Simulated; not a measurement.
K2ZnC4, a known structure type with other elements, at an estimated volume

```yaml
crystal:
  lattice:
    - [0.00000, 5.04727, 5.04727]
    - [5.04727, 0.00000, 5.04727]
    - [5.04727, 5.04727, 0.00000]
  atoms:
    - { symbol: Zn, position: [0.12500, 0.12500, 0.12500] }
    - { symbol: Zn, position: [0.87500, 0.87500, 0.87500] }
    - { symbol: K, position: [0.50000, 0.50000, 0.50000] }
    - { symbol: K, position: [0.00000, 0.50000, 0.50000] }
    - { symbol: K, position: [0.50000, 0.50000, 0.00000] }
    - { symbol: K, position: [0.50000, 0.00000, 0.50000] }
    - { symbol: C, position: [0.26500, 0.26500, 0.26500] }
    - { symbol: C, position: [0.29500, 0.73500, 0.73500] }
    - { symbol: C, position: [0.26500, 0.26500, 0.70500] }
    - { symbol: C, position: [0.73500, 0.29500, 0.73500] }
    - { symbol: C, position: [0.70500, 0.26500, 0.26500] }
    - { symbol: C, position: [0.73500, 0.73500, 0.73500] }
    - { symbol: C, position: [0.26500, 0.70500, 0.26500] }
    - { symbol: C, position: [0.73500, 0.73500, 0.29500] }
```

Level: PBE, no spin polarisation; 420 eV; 6×6×6 Γ-centred mesh; fermi-dirac occupations (width 0.1 eV); the program, fixed geometry.

Describe some of the short contacts.

K–C at 2.38 Å: least valence density 0.30 e/Å³ and ELF 0.17 there. Zn–C at 2.45 Å: least valence density 0.28 e/Å³ and ELF 0.27 there. Both are smooth PAW fields, read partly inside the augmentation spheres.

What happens at the Fermi level?

It is a metal, with about 20 states/eV a cell as the mean within 0.25 eV of the Fermi level, mostly C p (93 %).

Is the cell too large or too small?

The pressure is 6.7 GPa (compression positive), so with the atoms held at these fractions the cell would first expand; the forces are large, so a full relaxation may end otherwise.

Where is the largest force?

The largest is on C13 (and as large on other atoms): 2.66 eV/Å, components (1.53, -1.53, 1.53). It makes 120° with the line to a nearest neighbour, K3 at 2.38 Å.

Origin: a known structure type with other elements, at an estimated volume, so it need not be a known compound. Caveats: many states at the Fermi level without spin polarisation, so a magnetic state may lie lower; atoms or cell far from equilibrium.

Cost: the run behind this (14 atoms in its input) took 3.3 min on one thread (processor not recorded). The program was a development build.
